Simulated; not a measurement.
Unnamed-code input:

Unnamed-code input:
```yaml
crystal:
  lattice:
    - [0.0, 2.698836, 2.698836]
    - [2.698836, 0.0, 2.698836]
    - [2.698836, 2.698836, 0.0]
  atoms:
    - { symbol: P, position: [0.75, 0.75, 0.75] }
    - { symbol: Ga, position: [0.0, 0.0, 0.0] }
kpoints:
  mp_grid: { grid: [8, 8, 8] }
basis: { xc_grid: 2 }
hamiltonian:
  xc: pbesol
  pseudopotentials: { kind: paw }
scf:
  occupations: { method: gaussian, width: 0.05 }
relax:
  f_tol: 0.02
  max_steps: 150
  cell: {}
output: { eigenvalues: true }
```

Output (shortened):

```
Relaxation: its limit of steps is 150 (relax.max_steps)
Pseudopotentials: kind: paw
Pseudopotential: P, paw, valence charge 5
Pseudopotential: Ga, paw, valence charge 13
Functional definition: PBEsol
Crystal: 2 atoms, lattice volume = 39.315 Å³
Basis set: ecut = 420 eV, 749 PW (Γ), exchange–correlation on 54×54×54 points (8 copies of the dense FFT grid, shifted against one another)
Bands: 13, of which v1, the nominal top of the filled ones, is band 9 counted from 1 (8 counted from 0)
Symmetry: 24 space group operations
Space group: F-43m (ITA 216), of the structure as read, at distance tolerance 3.4e-5 Å
k-points: 29 of 512 (time reversal used)
PAW frozen core: P, regenerated for the run's functional, and the local potential with it
PAW frozen core: Ga, regenerated for the run's functional, and the local potential with it
Initial wavefunctions: pseudopotential atomic-orbital guess
Eigensolver: davidson
Functional: x = pbesol(κ = 0.804, μ = 0.12345679012345678), c = pbesol(β = 0.046)
SCF iter   1: F=—  HF=-4484.054304 eV  |F-HF|=—  |Δ(HF+E_count)|=         —  Δρ=4.47e-3  dr2=1.25e-2  ethr=1.77e-3  ⟨swp⟩=6.2  Hψ=2527  notcnv=0
all-band conjugate gradients solve this SCF's bands
preconditioner: auto → none
SCF iter   2: F=—  HF=-4484.049414 eV  |F-HF|=—  |Δ(HF+E_count)|=   4.89e-3  Δρ=1.79e-3  dr2=9.25e-4  ethr=6.93e-5  ⟨swp⟩=2.2  Hψ=835  notcnv=0
SCF iter   3: F=—  HF=-4484.049238 eV  |F-HF|=—  |Δ(HF+E_count)|=   1.76e-4  Δρ=4.97e-4  dr2=1.04e-4  ethr=5.14e-6  ⟨swp⟩=2.0  Hψ=642  notcnv=0
SCF iter   4: F=—  HF=-4484.049210 eV  |F-HF|=—  |Δ(HF+E_count)|=   2.85e-5  Δρ=2.55e-4  dr2=1.64e-5  ethr=5.79e-7  ⟨swp⟩=2.0  Hψ=636  notcnv=0
SCF iter   5: F=—  HF=-4484.049218 eV  |F-HF|=—  |Δ(HF+E_count)|=   8.63e-6  Δρ=3.80e-5  dr2=2.91e-7  ethr=9.09e-8  ⟨swp⟩=2.0  Hψ=468  notcnv=0
SCF iter   6: F=-4484.049219 eV  HF=-4484.049219 eV  |F-HF|=1.45e-8  |Δ(HF+E_count)|=   2.97e-7  Δρ=8.44e-6  dr2=1.45e-8  ethr=5.56e-10  ⟨swp⟩=7.0  Hψ=2030  notcnv=0
SCF 1 converged in 6 iterations: F = -4484.049219 eV  dr2 = 1.45e-8
relax step   1: F+E_penalty+E_count = -4484.04921860 eV  Δ(F+E_penalty+E_count) = +0.000e0 eV  max|allowed force component| = 2.776e-16 eV/Å  Δτ_max = 0.0000 Å  P = +2.020 GPa  Ω = 39.315 Å³  (6 SCF iters, dr2 threshold 1.00e-7 eV, accepted)
density extrapolation: transplant  |δρ|_rms = 3.710e-2 e/Å³  SAD shift = 1.919e-2 e/Å³
Crystal: 2 atoms, lattice volume = 39.927 Å³
Initial density: handed on by an earlier stage of this run
Initial wavefunctions: those handed on with the density
iter 1 solved again at ethr=1.99e-6 eV; its pass at ethr=3.10e-3 eV (dr2=3.57e-4 eV) is discarded
SCF iter   1: F=—  HF=-4484.054140 eV  |F-HF|=—  |Δ(HF+E_count)|=         —  Δρ=8.28e-4  dr2=3.75e-4  ethr=1.99e-6  ⟨swp⟩=2.1  Hψ=2723  notcnv=0
preconditioner: auto → none
SCF iter   2: F=—  HF=-4484.054052 eV  |F-HF|=—  |Δ(HF+E_count)|=   8.80e-5  Δρ=3.19e-4  dr2=4.01e-5  ethr=1.99e-6  ⟨swp⟩=2.0  Hψ=501  notcnv=0
SCF iter   3: F=—  HF=-4484.054047 eV  |F-HF|=—  |Δ(HF+E_count)|=   5.18e-6  Δρ=1.24e-4  dr2=5.35e-6  ethr=2.23e-7  ⟨swp⟩=2.6  Hψ=646  notcnv=0
SCF iter   4: F=—  HF=-4484.054047 eV  |F-HF|=—  |Δ(HF+E_count)|=   1.78e-7  Δρ=3.08e-5  dr2=2.41e-7  ethr=2.97e-8  ⟨swp⟩=2.0  Hψ=650  notcnv=0
SCF iter   5: F=-4484.054047 eV  HF=-4484.054047 eV  |F-HF|=1.87e-8  |Δ(HF+E_count)|=   9.36e-8  Δρ=9.52e-6  dr2=2.31e-8  ethr=1.11e-9  ⟨swp⟩=6.7  Hψ=1961  notcnv=0
SCF 2 converged in 5 iterations: F = -4484.054047 eV  dr2 = 2.31e-8
relax step   2: F+E_penalty+E_count = -4484.05404672 eV  Δ(F+E_penalty+E_count) = -4.828e-3 eV  max|allowed force component| = 5.551e-17 eV/Å  Δτ_max = 0.0000 Å  P = +0.615 GPa  Ω = 39.927 Å³  energy of the carried Pulay correction = -1.662e-4 eV  (5 SCF iters, dr2 threshold 2.00e-7 eV, accepted)
density extrapolation: transplant  |δρ|_rms = 3.666e-2 e/Å³  SAD shift = 8.436e-3 e/Å³
Crystal: 2 atoms, lattice volume = 40.200 Å³
iter 1 solved again at ethr=3.81e-7 eV; its pass at ethr=3.10e-3 eV (dr2=6.86e-5 eV) is discarded
SCF iter   1: F=—  HF=-4484.054531 eV  |F-HF|=—  |Δ(HF+E_count)|=         —  Δρ=3.58e-4  dr2=7.20e-5  ethr=3.81e-7  ⟨swp⟩=2.4  Hψ=2605  notcnv=0
preconditioner: auto → none
SCF iter   2: F=—  HF=-4484.054515 eV  |F-HF|=—  |Δ(HF+E_count)|=   1.63e-5  Δρ=1.40e-4  dr2=7.82e-6  ethr=3.81e-7  ⟨swp⟩=2.0  Hψ=481  notcnv=0
SCF iter   3: F=—  HF=-4484.054515 eV  |F-HF|=—  |Δ(HF+E_count)|=   1.02e-7  Δρ=5.38e-5  dr2=1.03e-6  ethr=4.34e-8  ⟨swp⟩=2.7  Hψ=660  notcnv=0
SCF iter   4: F=-4484.054515 eV  HF=-4484.054515 eV  |F-HF|=8.14e-8  |Δ(HF+E_count)|=   1.01e-8  Δρ=1.39e-5  dr2=4.86e-8  ethr=1.11e-9  ⟨swp⟩=7.0  Hψ=2128  notcnv=0
SCF 3 converged in 4 iterations: F = -4484.054515 eV  dr2 = 4.86e-8
relax step   3: F+E_penalty+E_count = -4484.05451486 eV  Δ(F+E_penalty+E_count) = -4.681e-4 eV  max|allowed force component| = 5.089e-17 eV/Å  Δτ_max = 0.0000 Å  P = +0.023 GPa  Ω = 40.200 Å³  energy of the carried Pulay correction = -2.396e-4 eV  (4 SCF iters, dr2 threshold 2.00e-7 eV, accepted)
Crystal: 2 atoms, lattice volume = 40.200 Å³
Initial wavefunctions: pseudopotential atomic-orbital guess (no wavefunctions were taken with the density)
iter 1 solved again at ethr=1.30e-6 eV; its pass at ethr=3.10e-3 eV (dr2=2.34e-4 eV) is discarded
SCF iter   1: F=—  HF=-4484.054605 eV  |F-HF|=—  |Δ(HF+E_count)|=         —  Δρ=2.14e-4  dr2=4.19e-7  ethr=1.30e-6  ⟨swp⟩=3.1  Hψ=3410  notcnv=0
preconditioner: auto → none
SCF iter   2: F=—  HF=-4484.054727 eV  |F-HF|=—  |Δ(HF+E_count)|=   1.22e-4  Δρ=1.09e-4  dr2=1.97e-7  ethr=2.33e-9  ⟨swp⟩=2.2  Hψ=653  notcnv=0
SCF iter   3: F=—  HF=-4484.054758 eV  |F-HF|=—  |Δ(HF+E_count)|=   3.16e-5  Δρ=4.65e-5  dr2=2.76e-8  ethr=1.09e-9  ⟨swp⟩=2.0  Hψ=628  notcnv=0
SCF iter   4: F=—  HF=-4484.054766 eV  |F-HF|=—  |Δ(HF+E_count)|=   7.20e-6  Δρ=1.68e-6  dr2=2.29e-10  ethr=1.53e-10  ⟨swp⟩=2.0  Hψ=645  notcnv=0
SCF iter   5: F=-4484.054766 eV  HF=-4484.054766 eV  |F-HF|=4.37e-11  |Δ(HF+E_count)|=   8.07e-9  Δρ=2.17e-7  dr2=1.30e-11  ethr=1.00e-12  ⟨swp⟩=7.7  Hψ=2024  notcnv=0
SCF 4 converged in 5 iterations: F = -4484.054766 eV  dr2 = 1.30e-11
relax step   4: F+E_penalty+E_count = -4484.05476563 eV  Δ(F+E_penalty+E_count) = -2.508e-4 eV  max|allowed force component| = 7.864e-17 eV/Å  Δτ_max = 0.0000 Å  P = +0.027 GPa  Ω = 40.200 Å³  stress off target by 2.74e-2 GPa  SCF on the basis re-selected at this cell (its energy is not comparable with the rows above)  (5 SCF iters)
basis re-selected at this cell: Δ(F+E_penalty+E_count) = -2.508e-4 eV, ΔP = +0.005 GPa vs the last step
the relaxation is at rest under the 24 symmetry operations that the run kept from its start: a minimum is not shown …
SCF converged after 5 iterations
Stability not checked (too_few_readings)
Free energy (F): -4484.054766 eV
Harris-Foulkes:  -4484.054766 eV  (|F-HF|=4.37e-11)
Internal energy: -4484.054766 eV  (E = F + TS)
E sigma→0 (E₀):  -4484.054766 eV
Fermi energy:    7.833035 eV
--- Per-component energies (eV) ---
  E_band       = -59.032190
  E_kinetic    = 186.307742
  E_local      = -2197.095530  (includes V_loc(G=0)·N_el)
  E_nonlocal   = 460.095240
  E_hartree    = 1014.817359
  E_xc         = -129.766200
  E_vxc        = -119.133764  (∫ρ·V_xc dr)
  E_paw        = -2503.632465  (= ΣΔE_a)
  E_vpaw       = -418.840528  (= ΣTr[D̂ρ^β])
  E_aug_tail   = -0.000102  (compensation charges beyond the density's cutoff)
  E_ewald      = -1315.689884
  E_core_change = 0.909074  (= ΣΔE_core)
  E_smearing   =  0.000000  (= −TS)
  E_closure    = 0.000000  (closes the sum)
  Σ components = -4484.054766   (vs F -4484.054766, Δ=0.00e0)
  [band-id]    e_kinetic+e_local+e_nonlocal+2·e_hartree+e_vxc+e_vpaw+e_augmentation_tail = -59.032224   (vs E_band -59.032190, Δ=-3.38e-5)
--- Forces (eV/Å), atoms counted from 1 ---
  atom   1  P      0.00000000     0.00000000     0.00000000
  atom   2  Ga     0.00000000     0.00000000     0.00000000
  max |Σ_I F_I| component: 6.01e-17 eV/Å
--- Stress (GPa, compression-positive) ---
        0.027432       0.000000       0.000000
        0.000000       0.027432       0.000000
        0.000000       0.000000       0.027432
  P = ⅓ Tr σ = 0.0274 GPa (0.274 kbar)
  The stress holds the Pulay correction. Without it, at fixed plane waves, as pw.x and ABINIT print it: P = -0.0140 GPa
  The stress includes an estimate of the error left by incomplete SCF convergence (largest component  0.0000 GPa; it does not cover the PAW one-centre terms).
--- Band table (eV; the first three rows and the last of 29) ---
  k-point 0: bands = ["-7.4832", "-7.4832", "-7.4832", "-7.3810", "-7.3810", "-5.4897", "7.0832", "7.0832", "7.0832", "8.8838", "10.8991", "10.8991", "10.8991"]
  k-point 1: bands = ["-7.4975", "-7.4784", "-7.4784", "-7.3811", "-7.3811", "-5.2844", "5.4292", "6.8471", "6.8471", "9.4990", "11.2548", "11.2548", "11.4858"]
  k-point 2: bands = ["-7.5286", "-7.4680", "-7.4680", "-7.3798", "-7.3798", "-4.7020", "3.1546", "6.4058", "6.4058", "9.1786", "11.7617", "11.7617", "13.3685"]
  k-point 28: bands = ["-7.5839", "-7.4438", "-7.4218", "-7.3970", "-7.3721", "-2.3628", "0.4596", "3.4227", "3.5732", "11.6805", "11.9375", "13.1027", "13.1122"]
  band table: 13 of 13 bands, residual norms ≤ 1.0e-3 eV
--- Relaxed structure (3 steps of the walk, 3 accepted, 1 SCFs on fresh bases) ---
  F+E_penalty+E_count = -4484.05476563 eV   max|allowed force component| = 7.864e-17 eV/Å   (the final SCF, on the basis selected at the relaxed cell)
to start a new deck from the relaxed geometry:
  cell:  # Å, volume = 40.2004 Å³
    - [0.0, 2.718942872728248, 2.718942872728248]
    - [2.718942872728248, 0.0, 2.718942872728248]
    - [2.718942872728248, 2.718942872728248, 0.0]
  atoms:
    - { symbol: P, position: [0.7499999999999999, 0.7499999999999999, 0.7499999999999999] }
    - { symbol: Ga, position: [0.0, 0.0, 0.0] }
```

Cost: around 10 core-seconds (rough) on shared cores.

Symmetry was held in the PBEsol relaxation. Scalar-relativistic: spin–orbit coupling is off unless named, which matters more the heavier the elements.

Potentials: the later of the program's two PAW sets.

The unnamed code is a plane-wave DFT program.
